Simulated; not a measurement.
The start is a relaxed NiO cell, doubled along one cell vector, shaken by Gaussian noise of σ = 0.08 Å a coordinate. A full variable-cell relaxation at zero pressure is run with r2SCAN (plane waves to 500 eV, PAW, scalar-relativistic). The first steps use a coarse 3×6×8 k-mesh.

Starting cell:
```
NiO
1.0
    7.54528     0.00000     0.00000
    0.00000     3.77264     0.00000
    0.00000     0.00000     2.93661
Ni O
4 4
Direct
  0.25857   0.00470   0.13644
  0.74834   0.02396   0.01128
  0.00327   0.49591   0.88413
  0.50403   0.51967   0.90322
  0.00464   0.02492   0.03885
  0.48809   0.01882   0.00723
  0.24716   0.46469   0.00977
  0.76663   0.52541   0.98417
```
Spin-polarised start, with parallel moments on Ni.

### Question
What pressure does the first self-consistent step give?

### Answer
+4 GPa (positive: the cell is compressed).

### Question
Which atoms feel the largest initial force, and how large is it?

### Answer
About 2.6 eV/Å, on Ni1 (atoms numbered as listed).

### Question
How do the shortest distances between atoms change?

### Answer
The closest pairs of elements (up to four, under 3.6 Å), start → end: Ni–O 1.77 → 1.91 Å; O–O 2.47 → 2.67 Å; Ni–Ni 2.65 → 2.74 Å.

### Question
What band gap does the relaxed structure have at this level?

### Answer
Zero (metallic).

Final values are on a 12×12×16 k-mesh of the relaxed cell. Spin state reached: ferromagnetic (net 0.47 μB/atom), from parallel starting moments; other spin orders were not run from this start. r2SCAN tends to overstate moments in metals. Real NiO is an antiferromagnetic insulator. The d or f electrons are treated with no Hubbard U. A magnetic insulating state can be missed without it.

The relaxed structure here is a generated cell of NiO: the first start was made by a random draw of sites in a space group, and the end was not matched to a known phase here, so it may be hypothetical. Known forms of NiO include space group No. 225.
